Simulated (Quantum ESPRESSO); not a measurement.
Field gradients of Cs$_{4}$Cl$_{3}$F from the PAW reconstruction of the field gradient on a scalar-relativistic PBE ground state (a modified build of Quantum ESPRESSO, JTH datasets). The input of pw.x:

```
&CONTROL
  calculation = 'scf'
  prefix = 'x'
  pseudo_dir = './pseudo'
  outdir = './out'
  tprnfor = .true.
/
&SYSTEM
  ibrav = 0
  nat = 8
  ntyp = 3
  ecutwfc = 50
  ecutrho = 200
  occupations = 'fixed'
  nbnd = 36
/
&ELECTRONS
  conv_thr = 1e-11
/
ATOMIC_SPECIES
Cs 132.905 Cs.GGA_PBE-JTH.UPF
F 18.998 F.GGA_PBE-JTH.UPF
Cl 35.450 Cl.GGA_PBE-JTH.UPF
CELL_PARAMETERS angstrom
    6.917055729000     0.000000000000     0.000000000000
    0.000000000000     6.917055729000     0.000000000000
    0.000000000000     0.000000000000     6.917055729000
ATOMIC_POSITIONS crystal
Cs     0.000000000000     0.000000000000     0.000000000000
F      0.500000000000     0.000000000000     0.000000000000
Cs     0.000000000000     0.500000000000     0.500000000000
Cl     0.500000000000     0.500000000000     0.500000000000
Cs     0.500000000000     0.000000000000     0.500000000000
Cl     0.000000000000     0.000000000000     0.500000000000
Cs     0.500000000000     0.500000000000     0.000000000000
Cl     0.000000000000     0.500000000000     0.000000000000
K_POINTS automatic
3 3 3 0 0 0
```
The cell was made here from a computed Materials Project entry: one of 4 Cl replaced by F, cell and atoms relaxed (PBE without dispersion, pw.x of Quantum ESPRESSO, symmetry kept). The parent is CsCl in Fm-3m; whether this form has been observed was not checked. The swapped cell is a model, not a known phase. Stability against distortions was not tested.

Vzz is the sum of three terms, each taken along its main axis: the smooth valence density, the ions (nucleus and frozen core) with the augmentation charges of all other spheres, and the all-electron minus smooth density in the atom's own sphere. The split hangs on the datasets.  Cores are frozen. Cs had no test against all-electron runs. Spin–orbit coupling is left out, a limit on Cs.

```csv
site,smooth valence density,ions and other spheres,own sphere,Vzz (a.u.)
"Cs1 (atoms 1, 5, 7)",0.029,-0.029,?,?
```

Some entries are withheld; supply them.


- Cs1 (atoms 1, 5, 7), own sphere: 0.261
- Cs1 (atoms 1, 5, 7), Vzz (a.u.): 0.261
